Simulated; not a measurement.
Formation energies at 0 K from PBE in a plane-wave PAW code, against the elements in the same set-up, with no fitted corrections:

| phase | ΔH_f (eV/atom) |
|---|---|
| LaBi3, Cu3Au type | -0.564 |
| La2Bi, I4/mmm (La on 4c, La on 4e, Bi on 4e) | -0.749 |
| LaBi, rock salt | -1.065 |

Task: Is LaBi, rock salt stable against these phases and the elements?

Result: The lowest competing mixture is 0.60 La2Bi + 0.40 LaBi3 (fractions of atoms) at -0.675 eV/atom, so it lies 390 meV/atom below it and is stable within this set. The full set behind this holds at least three quarters of the ordered compounds of these elements in the selection from the Crystallography Open Database that was checked; others could change the result.

Standing as an ambient phase not checked: LaBi, rock salt; LaBi3, Cu3Au type; La2Bi, I4/mmm (La on 4c, La on 4e, Bi on 4e). All cells were relaxed under the symmetry of their starts (and spin orders); stability against distortions was not tested throughout. Spin–orbit coupling is left out wherever it is not named.

Potentials: the later of the program's two PAW sets.

Formation energies count from the lowest solids of the elements computed at the same level, not from gases.
